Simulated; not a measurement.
**Data sheet: Co4N (DFT)**

Co4N:
```
CELL_PARAMETERS angstrom
      3.66973     0.00000     0.00000
      0.00000     3.66973     0.00000
      0.00000     0.00000     3.66973
ATOMIC_POSITIONS crystal
  Co 0.50000 0.00000 0.00000
  Co 0.00000 0.50000 0.00000
  Co 0.00000 0.00000 0.50000
  Co 0.50000 0.50000 0.50000
  N  0.00000 0.00000 0.00000
```
The run is spin-polarised; directions of the spins, atom by atom: ↑ ↑ ↑ ↑ 0.

Space group Pm-3m (No. 221); conventional cell a = b = c = 3.670 Å, α = β = γ = 90.00°.

Method: DFT-PBEsol with PAW potentials. Structure relaxed to zero pressure with the same functional. Other levels are named where they apply.

**Cell and energy**

```
Property                                                             Value
-----------------------------------------------------  -------------------
Volume per atom                                                    9.88 Å³
Density                                                         8.39 g/cm³
Formation energy from the elements (no fitted shifts)  3.0 kJ/mol of atoms
```

**Electronic structure**

```
Quantity                                                                   Result
------------------------------------  -------------------------------------------
Electronic character                                            metallic (no gap)
Density of states at the Fermi level  1.6 states/eV per atom (mean over ±0.08 eV)
```

**Magnetism**

```
Property                  Result
--------------  ----------------
Magnetic order     ferromagnetic
Net moment      1.24 μB per atom
```

**Mechanics**

```
Property                                                                      Result
--------------------------------------------  --------------------------------------
Bulk modulus (Birch–Murnaghan fit)                                           251 GPa
Pressure derivative B′                                                           4.6
Elastic constants (relaxed ions, GPa)               C11 = 464, C12 = 146, C44 = 90.6
Mechanical stability                          stable (all eigenvalues of C positive)
Hill bulk and shear moduli                                           252 and 114 GPa
Young's modulus                                                              296 GPa
Poisson's ratio                                                                 0.30
Debye temperature from the elastic constants                                   570 K
```

The first step of the workflow began from a Materials Project structure, measured or hypothetical; the Crystallography Open Database copy checked does not list it. Its standing as an ambient phase is unchecked. The cell was relaxed with PBEsol under the symmetry of its start; its stability against distortions is not shown here. Spin order of the final state: ferromagnetic, chosen from 5 collinear starts compared on coarse meshes (ties went to the first, and starts can fall back to one state), not a proven ground state. No Hubbard U is applied. As this level gives no gap, shear constants depend on the k-mesh and smearing (Fermi–Dirac, 0.1 eV here). The references are the lowest solids computed at this level, not always the standard phases (solids in place of the gases).

Potentials: the later of the program's two PAW sets.
